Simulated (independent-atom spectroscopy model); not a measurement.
# Data sheet for Nd₄S₃NCl₃ from an independent-atom model

Density 5.033 g/cm³ (from a DFT-relaxed cell); formula mass 794 g/mol; mass fractions Nd 72.7 %, S 12.1 %, N 1.8 %, Cl 13.4 %.

**X-ray optical constants.** With n = 1 − δ + iβ, δ and β are computed by summing Henke factors over the formula unit; they are rough near edges. The attenuation length counts photoabsorption alone, and no critical angle is given where β exceeds 0.3 δ.

```tsv
hν (eV)	δ	β	attenuation length (μm)	critical angle (°)
183.3	1.154e-02	6.120e-03	0.0880	–
277	5.660e-03	3.398e-03	0.105	–
344	4.089e-03	2.105e-03	0.136	–
817	8.377e-04	2.037e-04	0.593	2.35
1486.7	3.203e-04	1.405e-04	0.472	–
4510.8	4.210e-05	4.564e-06	4.79	0.526
6930.3	1.725e-05	3.003e-06	4.74	0.337
12398.4	5.950e-06	4.166e-07	19.1	0.198
20300	2.209e-06	6.548e-08	74.2	0.120
```

The total electron density is 1.32 per Å³.

**Electron mean free paths.** Computed with TPP-2M (inelastic) and free-atom Dirac partial waves (elastic, transport); the effective attenuation length for overlayers is L = λ(1 − 0.738 ω) with albedo ω = λ/(λ + λ_tr). The TPP-2M gap parameter is set to 0, which shortens the paths if the solid is an insulator. Both formulas are extrapolated above 2 keV.

TPP-2M valence count per formula unit: 80; free-electron plasmon energy 20.5 eV.

```tsv
energy (eV)	inelastic λ (nm)	elastic (nm)	transport (nm)	albedo	attenuation length (nm)
100	0.503	0.321	1.10	0.313	0.386
213	0.699	0.492	1.75	0.285	0.552
500	1.20	0.759	3.39	0.261	0.970
1000	2.00	1.11	7.09	0.220	1.67
1200	2.30	1.23	8.86	0.206	1.95
2000	3.43	1.67	16.8	0.169	3.00
5000	7.25	2.97	60.5	0.107	6.68
7420	10.1	3.89	109	0.085	9.46
```

**Electron-excited X-ray lines.** Simulated for a thin foil from relativistic binary-encounter-Bethe cross sections with tabulated yields, Coster-Kronig feeding and branching; no absorption or detector response. Only a fixed set of main lines is modelled (Kα, Kβ; from Sc Lℓ, Lη, Lα, Lβ1-4,6,15, Lγ1-3; from Gd Mα and Mβ, which are rough), and Siegbahn partners within 80 eV are merged at their weighted mean. Lines under 0.5 % are left out.

Conditions: 120 keV beam, spectrum up to 40 keV.

Peaks as energy (keV) (assignment, relative intensity): 0.392 (N Kα1,2, 12.7), 2.307 (S Kα1,2, 76.8), 2.464 (S Kβ1,3, 4.7), 2.622 (Cl Kα1,2, 78.7), 2.816 (Cl Kβ1,3, 6.4), 4.633 (Nd Lℓ, 4.0), 5.146 (Nd Lη, 1.2), 5.228 (Nd Lα1,2, 100.0), 5.722 (Nd Lβ1, 43.6), 5.723 (Nd Lβ4, 6.6), 5.829 (Nd Lβ3, 9.8), 5.893 (Nd Lβ6, 0.92), 6.090 (Nd Lβ2,15, 16.5), 6.604 (Nd Lγ1, 7.4), 6.894 (Nd Lγ2,3, 3.9), 36.847 (Nd Kα2, 3.8), 37.361 (Nd Kα1, 6.9).
